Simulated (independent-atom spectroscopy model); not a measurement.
**Data sheet for TbNiSn from an independent-atom model**

Density 9.175 g/cm³ (from a DFT-relaxed cell); formula mass 336 g/mol; mass fractions Tb 47.3 %, Ni 17.5 %, Sn 35.3 %.

**Electron-excited X-ray lines.** Line intensities are computed for a thin foil, without absorption or detector efficiency. Only a fixed set of main lines is modelled (Kα, Kβ; from Sc Lℓ, Lη, Lα, Lβ1-4,6,15, Lγ1-3; from Gd Mα and Mβ, which are rough), and Siegbahn partners within 80 eV are merged at their weighted mean. Lines under 0.5 % are left out.

Conditions: 300 keV beam, spectrum up to 10 keV.

Peaks as energy (keV) (assignment, relative intensity): 0.743 (Ni Lℓ, 6.6), 0.760 (Ni Lη, 1.7), 0.851 (Ni Lα1,2, 88.3), 0.868 (Ni Lβ1, 24.3), 0.940 (Ni Lβ3,4, 4.7), 1.239 (Tb Mα1,2, 59.4), 1.272 (Tb Mβ, 23.1), 3.045 (Sn Lℓ, 3.7), 3.272 (Sn Lη, 1.2), 3.443 (Sn Lα1,2, 97.7), 3.663 (Sn Lβ1, 41.4), 3.734 (Sn Lβ3,4, 17.3), 3.792 (Sn Lβ6, 0.74), 3.905 (Sn Lβ2,15, 11.6), 4.132 (Sn Lγ1, 5.0), 4.376 (Sn Lγ2,3, 3.4), 5.546 (Tb Lℓ, 4.1), 6.269 (Tb Lα1,2, 97.9), 6.284 (Tb Lη, 1.2), 6.940 (Tb Lβ4, 8.5), 6.977 (Tb Lβ1, 43.6), 7.097 (Tb Lβ3, 12.0), 7.116 (Tb Lβ6, 0.95), 7.367 (Tb Lβ2,15, 16.5), 7.472 (Ni Kα1,2, 100.0), 8.105 (Tb Lγ1, 7.6), 8.265 (Ni Kβ1,3, 13.6), 8.413 (Tb Lγ2,3, 5.0).

**X-ray optical constants.** Calculated from Henke scattering factors for independent atoms, n = 1 − δ + iβ; rough below about 100 eV and near edges. The attenuation length counts photoabsorption alone, and no critical angle is given where β exceeds 0.3 δ.

| hν (eV) | δ | β | attenuation length (μm) | critical angle (°) |
| --- | --- | --- | --- | --- |
| 64.5 | 4.361e-02 | 9.638e-02 | 0.0159 | – |
| 88.1 | 5.229e-02 | 6.279e-02 | 0.0178 | – |
| 91.84 | 5.181e-02 | 5.693e-02 | 0.0189 | – |
| 277 | 8.964e-03 | 4.350e-03 | 0.0819 | – |
| 676.8 | 1.833e-03 | 1.014e-03 | 0.144 | – |
| 1486.7 | 5.775e-04 | 2.735e-04 | 0.243 | – |
| 1740 | 4.489e-04 | 1.759e-04 | 0.322 | – |
| 9070 | 1.879e-05 | 2.738e-06 | 3.97 | 0.351 |
| 13800 | 8.488e-06 | 5.986e-07 | 11.9 | 0.236 |
| 17479.3 | 5.289e-06 | 2.485e-07 | 22.7 | 0.186 |

The total electron density is 2.35 per Å³.

**Electron mean free paths.** Calculated: TPP-2M for λ, Dirac partial waves of free atoms for elastic scattering, and the effective attenuation length L = λ(1 − 0.738 ω), ω being the single-scattering albedo. The TPP-2M gap parameter is set to 0, which shortens the paths if the solid is an insulator. Both formulas are extrapolated above 2 keV.

TPP-2M valence count per formula unit: 23; free-electron plasmon energy 22.8 eV.

```csv
energy (eV),inelastic λ (nm),elastic (nm),transport (nm),albedo,attenuation length (nm)
200,0.603,0.382,1.27,0.322,0.460
300,0.752,0.453,1.47,0.339,0.564
1000,1.71,0.817,3.93,0.303,1.32
1200,1.96,0.898,4.85,0.288,1.54
2000,2.90,1.18,8.97,0.245,2.38
2060,2.97,1.19,9.32,0.242,2.44
3000,4.01,1.47,15.3,0.208,3.40
7490,8.51,2.53,56.7,0.130,7.69
```
